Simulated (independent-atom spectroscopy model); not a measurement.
## X-ray reflectivity of In₂O₃ / Si

Model calculation of the specular X-ray reflectivity by Parratt recursion with Névot-Croce roughness and Henke factors; no beam divergence or background; θ is the grazing angle of incidence, not 2θ. Photon energy 8047.8 eV; layers from the top.

```
layer  density (g/cm³)  thickness (nm)  roughness of its top (nm)
In₂O₃             6.38            10.4                       0.86
   Si             2.33       substrate                       0.33
```

```csv
θ (°),log₁₀ R
0.1,-0.02
0.15,-0.04
0.2,-0.06
0.25,-0.12
0.3,-0.22
0.35,-0.40
0.4,-0.69
0.45,-1.16
0.5,-1.89
0.55,-2.83
0.6,-2.36
0.65,-2.14
0.7,-2.15
0.75,-2.31
0.8,-2.62
0.85,-3.15
0.9,-4.35
0.95,-4.08
1,-3.44
1.05,-3.26
1.1,-3.26
1.15,-3.40
1.2,-3.67
1.25,-4.13
1.3,-4.83
1.35,-4.76
1.4,-4.34
1.45,-4.17
1.5,-4.15
1.55,-4.24
1.6,-4.43
1.65,-4.69
1.7,-4.96
1.75,-5.04
1.8,-4.96
1.85,-4.88
1.9,-4.87
1.95,-4.92
2,-5.03
2.05,-5.18
2.1,-5.31
2.15,-5.39
2.2,-5.42
2.25,-5.43
2.3,-5.45
2.35,-5.50
2.4,-5.57
2.45,-5.65
2.5,-5.73
2.55,-5.80
```

The reflectivity stays below one half from 0.35° on. Away from its ends the grid shows 4 minima deeper than 0.02 in log₁₀ R, and log₁₀ R is -5.8 at 2.55°.
